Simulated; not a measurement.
## Phonons of NaAcO2 in the NaFeO2-type structure

Level of theory: DFT, PBEsol, scalar-relativistic, no spin polarisation; plane waves to 600 eV with PAW datasets, Gaussian smearing of 0.05 eV. The datasets are the program's generated set soft_2.

```
Na Ac O
1.0
     1.89224    1.09249    5.58817
    -1.89224    1.09249    5.58817
     0.00000   -2.18497    5.58817
Na Ac O
1 1 2
Cartesian
  0.0000 0.0000 8.3823
  0.0000 0.0000 0.0000
  0.0000 0.0000 4.3540
  0.0000 0.0000 12.4105
```

The structure was built from a prototype; whether the compound forms in it isn't claimed.

Force constants come from finite displacements in a 2×2×2 supercell (the unit cell's 8×8×8 k-mesh, folded to it); the long-range dipole term is included. Masses typed (u): Ac 227.0. Points in reciprocal vectors of this cell: Γ = (0.000, 0.000, 0.000), T = (0.500, 0.500, 0.500), H2 = (0.808, 0.192, 0.500), H0 = (0.500, -0.192, 0.192), L = (0.500, 0.000, 0.000), S0 = (0.346, -0.346, 0.000), S2 = (0.654, 0.000, 0.346), F = (0.500, 0.000, 0.500).

Frequencies at the named points (cm⁻¹, imaginary ones negative):
```tsv
point	ω (cm⁻¹)
Γ	0 0 0 80 80 214 214 229 283 283 391 414
T	34 34 61 77 77 210 222 222 277 277 405 405
H2	-34 97 123 130 131 179 242 272 298 301 330 377
H0	-34 97 123 130 131 179 242 272 298 301 330 377
L	76 87 88 114 159 176 219 242 288 295 317 443
S0	-35 99 122 130 133 179 242 273 295 314 321 374
S2	-35 99 122 130 133 179 242 273 295 314 321 374
F	-30 49 114 123 141 179 236 260 265 275 322 446
```

Question: Is the structure dynamically stable along this path, and where does the spectrum end?

Answer: No: a branch is imaginary, down to 35i cm⁻¹ between S2 and F. The highest frequency is 471 cm⁻¹, at Γ. Points that don't fit the supercell are interpolated. At Γ the polar modes depend on the direction of approach; the table gives the limit along the path's first leg.

For elements this heavy, spin–orbit coupling would shift levels and gaps; it isn't included here.

Cost: the PBEsol phonon run behind this took 23 min of wall time on 4 threads (processor not recorded). The program was a development build.
